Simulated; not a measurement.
Input file for the program:

Input:
```yaml
crystal:
  lattice:
    - [0.0, 2.9986410289, 2.9986410289]
    - [2.9986410289, 0.0, 2.9986410289]
    - [2.9986410289, 2.9986410289, 0.0]
  atoms:
    - { symbol: Te, position: [0.0, 0.0, 0.0] }
    - { symbol: Cd, position: [0.5, 0.5, 0.5] }
kpoints:
  mp_grid: { grid: [12, 12, 12] }
hamiltonian:
  xc: pbesol
  pseudopotentials: { kind: paw }
scf:
  occupations: { method: fermi_dirac, width: 0.1 }
phonons:
  method: dfpt
  response_accuracy: low
  eigenvectors: true
  rigid_motions: translations
```

Output (shortened):

```
zone centre: on kpoints.mp_grid the ground state, and the responses unless they are solved on pairs of k-points, stand on 163 of the mesh's 1728 k-points, …
Pseudopotentials: kind: paw
Pseudopotential: Te, paw, valence charge 16
Pseudopotential: Cd, paw, valence charge 20
Functional definition: PBEsol
Crystal: 2 atoms, lattice volume = 53.927 Å³
Basis set: ecut = 420 eV, 1067 PW (Γ), exchange–correlation on 60×60×60 points (8 copies of the dense FFT grid, shifted against one another)
Bands: 22, of which v1, the nominal top of the filled ones, is band 18 counted from 1 (17 counted from 0)
Symmetry: 48 space group operations
k-points: 163 of 1728 (irreducible under 8 space group operations, time reversal used)
PAW frozen core: Te, regenerated for the run's functional, and the local potential with it
PAW frozen core: Cd, regenerated for the run's functional, and the local potential with it
Initial wavefunctions: pseudopotential atomic-orbital guess
Eigensolver: davidson
Functional: x = pbesol(κ = 0.804, μ = 0.12345679012345678), c = pbesol(β = 0.046)
SCF iter   1: F=—  HF=-15086.122063 eV  |F-HF|=—  |Δ(HF+E_count)|=         —  Δρ=4.96e-3  dr2=1.53e-2  ethr=1.77e-3  ⟨swp⟩=5.7  Hψ=15961  notcnv=0
all-band conjugate gradients solve this SCF's bands
preconditioner: auto → Kerker (q_TF=auto, 2.551 Å⁻¹)
SCF iter   2: F=—  HF=-15086.118139 eV  |F-HF|=—  |Δ(HF+E_count)|=   3.92e-3  Δρ=2.36e-3  dr2=4.81e-3  ethr=4.24e-5  ⟨swp⟩=2.2  Hψ=6093  notcnv=0
SCF iter   3: F=—  HF=-15086.116998 eV  |F-HF|=—  |Δ(HF+E_count)|=   1.14e-3  Δρ=7.60e-4  dr2=5.67e-4  ethr=1.34e-5  ⟨swp⟩=2.0  Hψ=4456  notcnv=0
SCF iter   4: F=—  HF=-15086.116929 eV  |F-HF|=—  |Δ(HF+E_count)|=   6.81e-5  Δρ=2.12e-4  dr2=2.43e-5  ethr=1.57e-6  ⟨swp⟩=2.0  Hψ=5041  notcnv=0
SCF iter   5: F=—  HF=-15086.116949 eV  |F-HF|=—  |Δ(HF+E_count)|=   1.92e-5  Δρ=7.92e-5  dr2=4.70e-6  ethr=6.76e-8  ⟨swp⟩=2.3  Hψ=5413  notcnv=0
SCF iter   6: F=—  HF=-15086.116955 eV  |F-HF|=—  |Δ(HF+E_count)|=   6.00e-6  Δρ=2.48e-5  dr2=5.03e-7  ethr=1.30e-8  ⟨swp⟩=3.0  Hψ=7005  notcnv=0
SCF iter   7: F=—  HF=-15086.116940 eV  |F-HF|=—  |Δ(HF+E_count)|=   1.45e-5  Δρ=7.03e-6  dr2=1.40e-8  ethr=1.40e-9  ⟨swp⟩=2.0  Hψ=5050  notcnv=0
SCF iter   8: F=—  HF=-15086.116940 eV  |F-HF|=—  |Δ(HF+E_count)|=  7.91e-10  Δρ=7.83e-7  dr2=2.23e-10  ethr=3.88e-11  ⟨swp⟩=2.0  Hψ=5945  notcnv=0
SCF iter   9: F=-15086.116940 eV  HF=-15086.116940 eV  |F-HF|=1.82e-12  |Δ(HF+E_count)|=  1.26e-10  Δρ=1.28e-7  dr2=7.19e-12  ethr=1.00e-12  ⟨swp⟩=4.9  Hψ=17890  notcnv=0
SCF 1 converged in 9 iterations: F = -15086.116940 eV  dr2 = 7.19e-12
DFPT response loops at Γ: preconditioner auto → Kerker (q_TF=auto, 2.551 Å⁻¹) (partly filled bands, converged f_vac=0.016) …
SCF converged after 9 iterations
Free energy (F): -15086.116940 eV
Harris-Foulkes:  -15086.116940 eV  (|F-HF|=1.82e-12)
Internal energy: -15086.090534 eV  (E = F + TS)
E sigma→0 (E₀):  -15086.103737 eV
Entropy (-TS):   -0.026406 eV (-13.203 meV/atom)
Fermi energy:    10.797068 eV
--- Per-component energies (eV) ---
  E_band       = -678.168007
  E_kinetic    = 686.233364
  E_local      = -4464.702462  (includes V_loc(G=0)·N_el)
  E_nonlocal   = -271.090167
  E_hartree    = 2308.752842
  E_xc         = -299.026567
  E_vxc        = -325.496927  (∫ρ·V_xc dr)
  E_paw        = -8598.950383  (= ΣΔE_a)
  E_vpaw       = -920.617396  (= ΣTr[D̂ρ^β])
  E_aug_tail   = -0.000206  (compensation charges beyond the density's cutoff)
  E_ewald      = -4448.023731
  E_core_change = 0.716775  (= ΣΔE_core)
  E_smearing   = -0.026406  (= −TS)
  E_closure    =  0.000000  (closes the sum)
  Σ components = -15086.116940   (vs F -15086.116940, Δ=0.00e0)
  [band-id]    e_kinetic+e_local+e_nonlocal+2·e_hartree+e_vxc+e_vpaw+e_augmentation_tail = -678.168111   (vs E_band -678.168007, Δ=-1.03e-4)
--- Band table (eV; the first three rows and the last of 163) ---
  k-point 0: bands = ["-91.4629", "-52.5554", "-52.5554", "-52.5554", "-25.4572", "-25.4572", "-25.4505", "-25.4505", "-25.4505", "-1.1681", "2.4466", "2.4466", "2.4913", "2.4913", "2.4913", "10.2765", "10.2765", "10.2765", "11.3099", "17.9521", "17.9521", "17.9521"]
  k-point 1: bands = ["-91.4629", "-52.5554", "-52.5554", "-52.5554", "-25.4571", "-25.4571", "-25.4504", "-25.4504", "-25.4504", "-1.1071", "2.4356", "2.4356", "2.4882", "2.4963", "2.4963", "9.4250", "10.3028", "10.3028", "12.0995", "17.2422", "17.7563", "17.7563"]
  k-point 2: bands = ["-91.4629", "-52.5555", "-52.5554", "-52.5554", "-25.4570", "-25.4570", "-25.4503", "-25.4501", "-25.4501", "-0.9304", "2.4027", "2.4027", "2.4783", "2.5134", "2.5134", "8.2397", "10.3790", "10.3790", "13.0360", "16.5138", "16.9353", "16.9353"]
  k-point 162: bands = ["-91.4629", "-52.5556", "-52.5556", "-52.5556", "-25.4574", "-25.4562", "-25.4496", "-25.4496", "-25.4480", "-0.0631", "2.3601", "2.4982", "2.4982", "2.6376", "3.2080", "7.1843", "7.3109", "7.3109", "13.2944", "15.5486", "17.4421", "17.4421"]
  band table: 22 of 22 bands, residual norms ≤ 1.0e-3 eV
--- Phonons (Γ-DFPT): 2 representative perturbations + reference, on 163 of 1728 k-points (Σ response iterations 6) ---
  k mesh reduced under 8 symmetry operations, with k and −k counted as one. Each operation leaves every solved perturbation unchanged …
  ASR residual: 4.643e-4 → 0.000e0 eV/Å²; symmetrization residual: 4.214e-4 eV/Å²
  ASR residual per site (eV/Å²): 4.64e-4 2.34e-4
  Γ frequencies (cm⁻¹): 0.00 0.00 0.00 86.26 86.26 86.26
  non-analytic LO–TO correction: not included (Born effective charges unavailable; polar crystals: no LO–TO splitting at Γ)
```

Cost: about 30 core-seconds (a rough figure) on shared cores.

Space group Fm-3m (rock salt). This is a known high-pressure phase of the composition, computed here at zero pressure and temperature. The PBEsol relaxation kept the symmetry of its start; of distortions, only those at the zone centre were tested. As this level gives no gap, phonon frequencies hold no LO–TO term and depend on the k-mesh and smearing (Fermi–Dirac, 0.1 eV here). Spin–orbit coupling is left out wherever it is not named.

Potentials: the later of the program's two PAW sets.

The program is a plane-wave DFT code.
